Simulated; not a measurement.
Pd$_{3}$Au:
```
CELL_PARAMETERS angstrom
      3.96117     0.00000     0.00000
      0.00000     3.96117     0.00000
      0.00000     0.00000     3.96117
ATOMIC_POSITIONS crystal
  Pd 0.50000 0.50000 0.00000
  Pd 0.00000 0.50000 0.50000
  Pd 0.50000 0.00000 0.50000
  Au 0.00000 0.00000 0.00000
```

Relaxed with r²SCAN. Special points in fractions of this cell's reciprocal vectors: Γ (0.000, 0.000, 0.000); X (0.000, 0.500, 0.000); M (0.500, 0.500, 0.000); R (0.500, 0.500, 0.500).

**Question.** List the band energies nearest the Fermi level at these points for plane-wave PAW r²SCAN.

**Answer.** In eV from the Fermi level; about four levels below and three above (degenerate sets whole), none deeper than 8.9 eV; points with the same levels are listed once.

```
k                          below           above
-  -----------------------------  --------------
Γ        -0.09 -0.09 -0.09 -0.05  0.32 0.32 0.32
X        -1.25 -1.13 -0.64 -0.10  0.32 8.51 8.51
M        -1.62 -1.62 -1.19 -1.16  1.43 2.25 2.25
R  -0.35 -0.35 -0.35 -0.32 -0.32  0.01 0.01 0.01
```

Space group Pm-3m (Cu3Au type). The first step of the workflow began from a Materials Project structure, measured or hypothetical; the Crystallography Open Database copy checked does not list it. With Pd and Au taken as one species the cell has the higher symmetry Fm-3m, so it may be an ordered model of a mixed-site phase. Its standing as an ambient phase is unchecked. The cell was relaxed with r²SCAN under the symmetry of its start; its stability against distortions is not shown here. No spin polarisation was allowed. Spin–orbit coupling is left out wherever it is not named.

Potentials: the later of the program's two PAW sets.
